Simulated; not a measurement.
### Question
A hypothetical monolayer of Sn (P4/mmm in the vacuum cell, 6 atoms: four form a square in the mid-plane, one sits above and one below its centre) is relaxed with DFT-r²SCAN+D4 with PAW potentials. What in-plane lattice and thickness result?

### Answer
a = 6.411 Å; 3.35 Å between the outermost nuclei.

Electronic character: metallic. Work function: 4.08 eV.

The layer was typed in or built on a layer type; whether it exists free-standing was not checked. The r²SCAN+D4 relaxation kept the symmetry of its start; whether a distortion lowers the energy is not shown. The pairwise dispersion correction was not fitted to metals. Scalar-relativistic: spin–orbit coupling is off unless named, which matters more the heavier the elements.

Potentials: the later of the program's two PAW sets.
